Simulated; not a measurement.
Ba2YHO3 in space group I4mm (No. 107; Pearson symbol tI14) under volume change, PBE in a plane-wave PAW code, shape and atoms relaxed at each volume.

```csv
V (Å³/atom),E − E(relaxed) (meV/atom),P (GPa),gap on the k-mesh (eV)
17.220,41.9,8.59,3.62
17.788,17.5,5.24,3.68
18.356,4.1,2.40,3.73
18.923,0.0,-0.01,3.76
19.491,3.7,-2.03,3.77
20.059,14.0,-3.74,3.71
20.626,29.9,-5.16,3.66
```

Q: What does a third-order Birch–Murnaghan fit give for V₀, B₀ and B′?

A: V₀ = 18.92 Å³/atom, B₀ = 73.3 GPa, B′ = 4.6.

The start of the workflow was typed in or built on a structure type; neither database checked (COD, Materials Project) lists it. Whether it is the stable phase at ambient conditions was not checked. The cell was relaxed with PBE under the symmetry of its start; its stability against distortions is not shown here. No spin polarisation was allowed. Spin–orbit coupling is left out wherever it is not named.

Potentials: the earlier of the program's two PAW sets.
